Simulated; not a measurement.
**NbO, first-principles data**

NbO:
```
CELL_PARAMETERS angstrom
      4.23366     0.00000     0.00000
      0.00000     4.23366     0.00000
      0.00000     0.00000     4.23366
ATOMIC_POSITIONS crystal
  Nb 0.50000 0.00000 0.50000
  Nb 0.00000 0.50000 0.50000
  Nb 0.50000 0.50000 0.00000
  O  0.00000 0.50000 0.00000
  O  0.50000 0.00000 0.00000
  O  0.00000 0.00000 0.50000
```

Space group Pm-3m (No. 221); conventional cell a = 4.2337 Å, b = 4.2337 Å, c = 4.2337 Å, α = 90.00°, β = 90.00°, γ = 90.00°.

Method: PBE in a plane-wave PAW code. Geometry: relaxed at this level of theory. Other levels are named where they apply.

### Cell and energy

* **Volume per atom**: 12.65 Å³
* **Density**: 7.15 g/cm³
* **Formation energy from the elements (no fitted shifts)**: -193 kJ/mol of atoms

### Electronic structure

* **Electronic character**: metallic (no gap)
* **Density of states at the Fermi level**: 0.41 states/eV per atom (mean over ±0.08 eV)

The first step of the workflow began from a Materials Project structure, measured or hypothetical; the Crystallography Open Database files this formula in space group No. 221, but the cells were not matched. Whether it is the stable phase at ambient conditions was not checked. The PBE relaxation kept the symmetry of its start; whether a distortion lowers the energy is not shown. The run is not spin-polarised. With an odd number of electrons in the cell and no spin polarisation, the count alone makes it a metal. The references are the lowest solids computed at this level, not always the standard phases (solids in place of the gases). Spin–orbit coupling is left out wherever it is not named.

Potentials: the earlier of the program's two PAW sets.
